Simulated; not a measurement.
LaCl3 in space group P6_3/m (No. 176; La on 2c, Cl on 6h) at seven volumes, DFT-r²SCAN with PAW potentials, shape and atoms relaxed at each. One row is withheld.

| V (Å³/atom) | P (GPa) | gap on the k-mesh (eV) |
|---|---|---|
| 24.575 | 3.99 | 4.55 |
| 25.385 | 2.43 | 4.53 |
| 26.195 | 1.12 | 4.44 |
| 27.005 | 0.00 | 4.35 |
| 27.815 | ? | ? |
| 28.625 | -1.67 | 4.17 |
| 29.436 | -2.24 | 4.09 |

Question: Fit the shown pressures and predict the withheld one.

Answer: P = (3/2)B₀(x^(7/2) − x^(5/2))[1 + (3/4)(B′ − 4)(x − 1)] with x = (V₀/V)^(2/3). Least squares on the six rows gives V₀ = 27.015 Å³/atom, B₀ = 33.0 GPa, B′ = 5.23. At V = 27.815, x = 0.9807 and P = -0.89 GPa. The run itself gave -0.95 GPa.

Question: Do the same for the gap.

Answer: A parabola in y = ln(V/V₀) gives E_g = 4.36 + (-2.7)y + (-6)y² eV; at y = 0.0292 that is 4.27 eV. The run gave 4.26 eV.

The workflow started from a Materials Project entry (that database holds measured and hypothetical structures alike); the Crystallography Open Database copy checked does not list it. Whether it is the stable phase at ambient conditions was not checked. The r²SCAN relaxation kept the symmetry of its start; its stability against distortions is not shown here. Scalar-relativistic: spin–orbit coupling is off unless named, which matters more the heavier the elements.

Potentials: the later of the program's two PAW sets.
